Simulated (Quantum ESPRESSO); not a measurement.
```
CELL_PARAMETERS angstrom
      2.70603    -2.70666     0.00000
      2.70603     2.70666     0.00000
     -2.63353     0.00000     4.79664
ATOMIC_POSITIONS crystal
  Ti 0.13411 0.86589 0.25000
  Ti 0.86589 0.13411 0.75000
  O  0.33122 0.08876 0.66715
  O  0.66878 0.91124 0.33285
  O  0.91124 0.66878 0.83285
  O  0.08876 0.33122 0.16715
```
The geometry is a computed Materials Project entry, not a measured one. It is TiO2 in C2/c; whether this form has been observed was not checked. Stability against distortions was not tested. Forces on the atoms reach 0.11 eV/Å at this level. The run has no spin polarisation.

A lattice sum over point charges, one formal value an element (Ti +4, O -2), with no Sternheimer factor, costs far less than a self-consistent run. Taken along the main axis of each site's self-consistent tensor, it gives:

| site | V along that axis, point charges (a.u.) |
|---|---|
| Ti (atoms 1, 2) | 0.017 |
| O (atoms 3, 4, 5, 6) | 0.180 |

### Question
How do the values of PBE PAW (JTH datasets; density from pw.x of a modified build of Quantum ESPRESSO, gradients reconstructed from it by a script) compare?

### Answer
```
site  Vzz, PAW (a.u.)  PAW over point charges
----  ---------------  ----------------------
Ti              0.137                     8.0
O               0.197                     1.1
```
  Cores are frozen. Against all-electron runs on small test molecules, this scheme's |Vzz| missed by −2 to +6 % on O. Ti had no test against all-electron runs.
